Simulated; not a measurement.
ZnS:
```cif
data_S2Zn2
_chemical_formula_sum 'Zn2 S2'
_space_group_name_H-M_alt 'P 1'
_space_group_IT_number 1
_cell_length_a 3.80610
_cell_length_b 3.80610
_cell_length_c 6.24474
_cell_angle_alpha 90.000
_cell_angle_beta 90.000
_cell_angle_gamma 120.000
loop_
_space_group_symop_operation_xyz
  'x, y, z'
loop_
_atom_site_label
_atom_site_type_symbol
_atom_site_fract_x
_atom_site_fract_y
_atom_site_fract_z
_atom_site_occupancy
Zn1 Zn 0.66667 0.33333 0.99975 1
Zn2 Zn 0.33333 0.66667 0.49975 1
S1 S 0.66667 0.33333 0.62545 1
S2 S 0.33333 0.66667 0.12545 1
```

This is the r²SCAN-relaxed structure.

Task: All from r²SCAN (plane waves, PAW), unless another level is named. Give the Bader charges.

Result: Zn +0.97, S -0.97 e.

Space group P6_3mc (wurtzite). Symmetry was held in the r²SCAN relaxation.

Potentials: the later of the program's two PAW sets.
